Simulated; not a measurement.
An input (plane waves, PAW) for ThRhGe (BaPtSb-type structure) that has something wrong with it:

```yaml
crystal:
  lattice:
    - [4.347689728419, 0.0, 0.0]
    - [-2.17384486421, 3.765209752584, 0.0]
    - [0.0, 0.0, 3.6620729283]
  atoms:
    - { symbol: Th, position: [0.0, 0.0, 0.0] }
    - { symbol: Rh, position: [0.6666666666667, 0.3333333333333, 0.5] }
    - { symbol: Ge, position: [0.3333333333333, 0.6666666666667, 0.5] }
basis:
  ecutwfc: 420
  ecutrho_ratio: 4
kpoints:
  mp_grid: { grid: [8, 8, 8] }
hamiltonian:
  xc: lda
scf:
  occupations: { method: fixed }
  max_iter: 100
output:
  forces: true
  stress: true
```

Launched as:
```sh
dft run input.yaml --threads 4 --pin off --max-ram 4096MiB --backend cpu --events-out ev --progress --plain --runs-dir out
```

**Question.** What is wrong with it?

**Answer.** Fixed occupations whatever the gap. Against the sound input: scf.occupations: {"method": "gaussian", "width": 0.05} → {"method": "fixed"} (the cap on iterations is only a precaution).

What the program printed:

```
Error: inconsistent input (scf.occupations.method, magnetization): a σ = 0 step fill (method: fixed, or a smearing width below the step floor) cannot realise an odd electron count (43) without a locked total moment — the per-k integer fill puts the same N_el/2 bands in each spin channel; set magnetization.spin_polarized: true with magnetization.spin_locking.lock_magnetization: hard and an odd magnetization.initial_magnetization (the unpaired electron then fills one channel), or use a smearing method with a finite width, such as fermi_dirac
```

The input was refused before any iteration. Cost: 0.21 s on 4 threads of Arm Neoverse N1, with other jobs on the host, peak memory 0.11 GiB. The run before the change (LDA, 420 eV, 8×8×8 mesh) gave:

```tsv
run	P (GPa)	gap on the mesh (eV)	cell moment (μB)	largest force component (eV/Å)
sound	-0.1	metal	–	0.000
```

This is a trial structure made by placing the elements on a prototype's sites, so it needn't be the stable form.

Of that run: The cell is a metal with an odd number of electrons, and spin polarisation wasn't tried.
